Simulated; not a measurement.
Co2Si:
```
Co2Si
1.0
    3.40628     0.00000     0.00000
    0.00000     3.40628     0.00000
    0.00000     0.00000     5.69500
Co Si
4 2
Direct
  0.00000   0.00000   0.00000
  0.50000   0.50000   0.00000
  0.50000   0.00000   0.34312
  0.00000   0.50000   0.65688
  0.50000   0.00000   0.73334
  0.00000   0.50000   0.26666
```
The run is spin-polarised; directions of the spins, atom by atom: ↑ ↑ ↑ ↑ 0 0.

Relaxed with PBEsol. Special points in fractions of this cell's reciprocal vectors: Γ (0.000, 0.000, 0.000); X (0.000, 0.500, 0.000); M (0.500, 0.500, 0.000); Z (0.000, 0.000, 0.500); R (0.000, 0.500, 0.500); A (0.500, 0.500, 0.500).

### Question
List the band energies nearest the Fermi level at these points for DFT-PBEsol with PAW potentials.

### Answer
In eV from the Fermi level; about four levels below and three above (degenerate sets whole), none deeper than 8.9 eV; points with the same levels are listed once.

| k | below | above |
|---|---|---|
| Γ ↑ | -0.85 -0.42 -0.05 -0.05 | 0.38 4.62 4.83 4.83 |
| X ↑ | -1.07 -1.07 -0.21 -0.21 | 1.03 1.03 4.84 4.84 |
| M ↑ | -1.51 -1.51 -0.83 -0.83 | 0.51 0.51 0.60 0.60 |
| Z ↑ | -1.51 -1.51 -1.46 -0.63 -0.42 | 0.38 2.07 2.07 |
| R ↑ | -0.84 -0.84 -0.73 -0.73 | 3.20 3.20 5.13 5.13 |
| A ↑ | -0.81 -0.81 -0.61 -0.61 | 0.61 0.61 1.42 1.42 |
| Γ ↓ | -1.06 -1.06 -0.91 -0.78 | 0.03 0.03 0.05 |
| X ↓ | -0.53 -0.53 -0.15 -0.15 | 0.56 0.56 1.74 1.74 |
| M ↓ | -0.92 -0.92 -0.66 -0.66 | 0.06 0.06 1.27 1.27 |
| Z ↓ | -0.97 -0.76 -0.75 -0.75 | 0.31 0.47 1.25 |
| R ↓ | -0.97 -0.97 -0.47 -0.47 | 0.07 0.07 0.15 0.15 |
| A ↓ | -0.77 -0.77 -0.68 -0.68 | 0.08 0.08 0.38 0.38 |

Space group P4/nmm. A made-up cell: these elements were put on the sites of a structure type; neither database checked (COD, Materials Project) lists it. COD files the formula under space group No. 62. Its standing as an ambient phase is unchecked. The PBEsol relaxation kept the symmetry of its start; whether a distortion lowers the energy is not shown. Magnetic state: ferromagnetic, chosen from 3 collinear starts compared on coarse meshes (ties went to the first, and starts can fall back to one state), not a proven ground state.

Potentials: the later of the program's two PAW sets.
